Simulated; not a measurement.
antiAuCu3-structured Ac3Zn

Level of theory: DFT, PBEsol, scalar-relativistic, no spin polarisation; plane waves to 600 eV with PAW datasets, 6×6×6 k-mesh, Gaussian smearing of 0.05 eV. The datasets are the program's generated set soft_2.

```
Ac Zn
1.0
     5.16124    0.00000    0.00000
     0.00000    5.16124    0.00000
     0.00000    0.00000    5.16124
Ac Zn
3 1
Cartesian
  0.0000 2.5806 2.5806
  2.5806 2.5806 0.0000
  2.5806 0.0000 2.5806
  0.0000 0.0000 0.0000
```

This is a trial structure made by placing the elements on a prototype's sites, so it needn't be the stable form.

Problem. Which orbitals carry the states at the Fermi level, and how many states are there?

Solution. Within 0.1 eV of it: Ac 6d 80 %, Ac 5f 11 % (shares among the projected shells; no valence p shell of Ac is among them). The density of states at the Fermi level is about 4.4 states/eV per cell, averaged over 0.3 eV.

Density of states (tetrahedra, averaged over 0.4 eV; states/eV per cell of 4 atoms; energy in eV from the Fermi level):

| E (eV) | DOS |
| --- | --- |
| -5.25 | 0.0 |
| -4.85 | 0.3 |
| -4.45 | 0.5 |
| -4.05 | 1.7 |
| -3.65 | 2.5 |
| -3.25 | 0.0 |
| -2.85 | 0.2 |
| -2.45 | 0.8 |
| -2.05 | 2.4 |
| -1.65 | 1.6 |
| -1.25 | 4.2 |
| -0.85 | 5.1 |
| -0.45 | 5.1 |
| -0.05 | 4.7 |
| 0.35 | 5.0 |
| 0.75 | 3.7 |
| 1.15 | 4.4 |
| 1.55 | 6.6 |
| 1.95 | 2.7 |
| 2.35 | 4.0 |
| 2.75 | 5.2 |
| 3.15 | 6.1 |
| 3.55 | 7.7 |
| 3.95 | 9.3 |
| 4.35 | 13.2 |
| 4.75 | 11.6 |
| 5.15 | 8.7 |

The calculation's cell holds 75 valence electrons, an odd number. Without magnetic order each band takes two, so one stays part-filled and the crystal must be a metal.

Spin–orbit coupling, which matters for such heavy elements, is left out.

Cost: the PBEsol single point behind this (4 atoms in its input) took 41 s of wall time on 4 threads (processor not recorded). The command was `dft run input.yaml --threads 4 --pin off --max-ram 4096MiB --backend cpu --events-out ev --progress --plain --runs-dir out`. The program was a development build.
